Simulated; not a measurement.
A plane-wave DFT run (scalar-relativistic PAW potentials unless the input names others): input and command.

```yaml
crystal:
  lattice:
    - [3.8981735953, 0.0, 0.0]
    - [0.0, 3.8981735953, 0.0]
    - [0.0, 0.0, 3.8981735953]
  atoms:
    - { symbol: Sc, position: [0.0, 0.0, 0.0] }
    - { symbol: Ir, position: [0.0, 0.5, 0.5] }
    - { symbol: Ir, position: [0.5, 0.5, 0.0] }
    - { symbol: Ir, position: [0.5, 0.0, 0.5] }
basis:
  ecutwfc: 420
kpoints:
  mp_grid: { grid: [10, 10, 10] }
hamiltonian:
  xc: pbesol
scf:
  occupations: { method: gaussian, width: 0.1 }
  mixing_beta: 60
  max_iter: 75
output:
  forces: true
  eigenvalues: true
  stress: true
```

```bash
dft run input.yaml --threads 1 --pin off --max-ram 1331MiB --backend cpu --events-out ev --progress --plain --runs-dir out
```

Will this input run?

The program refuses it, because of a keyword of another program (scf.mixing_beta: not typed → 60). Without that key it is accepted.

Abridged log:
```
Error: YAML parse error: error: line 19 column 3: unknown field `mixing_beta`, expected one of max_iter, algorithm, n_extra_bands, self_checks, convergence, lower_state_search, omitted_lower_state_checks, lower_solution_reach, mixing, occupations, eigensolver, initial_density, exx
  --> <input>:19:3
   |
17 | scf:
18 |   occupations: { method: gaussian, width: 0.1 }
19 |   mixing_beta: 60
   |   ^ unknown field `mixing_beta`, expected one of max_iter, algorithm, n_extra_bands, self_checks, convergence, lower_state_search, omitted_lower_state_checks, lower_solution_reach, mixing, occupations, eigensolver, initial_density, exx
20 |   max_iter: 75
21 | output:
   |
```